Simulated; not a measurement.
## Relaxing ZrCO

These are results of an electronic-structure code, DFT PBEsol, scalar-relativistic, plane waves, PAW, not measurements. Settings: 420 eV cutoff, 12×12×6 k-mesh, Gaussian smearing of 0.02 eV, no spin polarisation.

What was changed in ZrGeS: Ge → C, S → O on all its sites, cell and atoms relaxed.

Command:

```bash
dft run input.yaml --threads 1 --pin off --max-ram 2560MiB --backend cpu --events-out ev --progress --plain --runs-dir out
```

Input:

```yaml
crystal:
  lattice:
    - [3.0031570139, 0.0, 0.0]
    - [0.0, 3.0031570139, 0.0]
    - [0.0, 0.0, 6.5715050489]
  atoms:
    - { symbol: Zr, position: [0.0, 0.5, 0.270487852] }
    - { symbol: Zr, position: [0.5, 0.0, 0.729512148] }
    - { symbol: C, position: [0.0, 0.0, 0.0] }
    - { symbol: C, position: [0.5, 0.5, 0.0] }
    - { symbol: O, position: [0.0, 0.5, 0.6270277785] }
    - { symbol: O, position: [0.5, 0.0, 0.3729722215] }
basis:
  ecutwfc: 420
kpoints:
  mp_grid: { grid: [12, 12, 6] }
hamiltonian:
  xc: pbesol
scf:
  occupations: { method: gaussian, width: 0.02 }
output:
  forces: true
  stress: true
  eigenvalues: true
relax:
  adjacent_minimum: "off"
  f_tol: 0.01
  max_steps: 60
  cell: { stress_tol: 0.1 }
```

F is the free energy. Steps run on the plane waves of an earlier cell, but the last one, and at times one on the way, on a freshly chosen basis, so a repeated geometry can differ a little in energy.

Steps:

| step | F − F(1) (eV) | largest force component (eV/Å) | V (Å³/atom) | P (GPa) |
| --- | --- | --- | --- | --- |
| 1 | 0.0000 | 0.045 | 9.878 | 0.50 |
| 2 | 0.0003 | 0.037 | 9.900 | -0.21 |
| 3 | 0.0000 | 0.004 | 9.894 | -0.02 |
| 4 | -0.0004 | 0.004 | 9.894 | -0.01 |

Relaxed structure:

```cif
data_structure
_symmetry_space_group_name_H-M 'P 1'
_symmetry_Int_Tables_number 1
_cell_length_a 3.0031
_cell_length_b 3.0031
_cell_length_c 6.5829
_cell_angle_alpha 90.000
_cell_angle_beta 90.000
_cell_angle_gamma 90.000
_cell_volume 59.37
loop_
_atom_site_label
_atom_site_type_symbol
_atom_site_fract_x
_atom_site_fract_y
_atom_site_fract_z
_atom_site_occupancy
Zr1 Zr 0.00000 0.50000 0.27063 1
Zr2 Zr 0.50000 0.00000 0.72937 1
C1 C 0.00000 0.00000 0.00000 1
C2 C 0.50000 0.50000 0.00000 1
O1 O 0.00000 0.50000 0.62685 1
O2 O 0.50000 0.00000 0.37315 1
```

The structure is tetragonal, space group P4/nmm (No. 129). Conventional cell: a = 3.003 Å, b = 3.003 Å, c = 6.583 Å, α = 90.00°, β = 90.00°, γ = 90.00°. Around Zr (site symmetry 4mm) lie 5 O at 2.23 to 2.35 Å and 4 C at 2.33 Å. C (site symmetry -4m2) is surrounded by 4 C at 2.12 Å and 4 Zr at 2.33 Å. Around O (site symmetry 4mm) lie 5 Zr at 2.23 to 2.35 Å.

The run converged. It took 45 s on 1 thread of Arm Neoverse V2, with other jobs on the host, peak memory 0.44 GiB.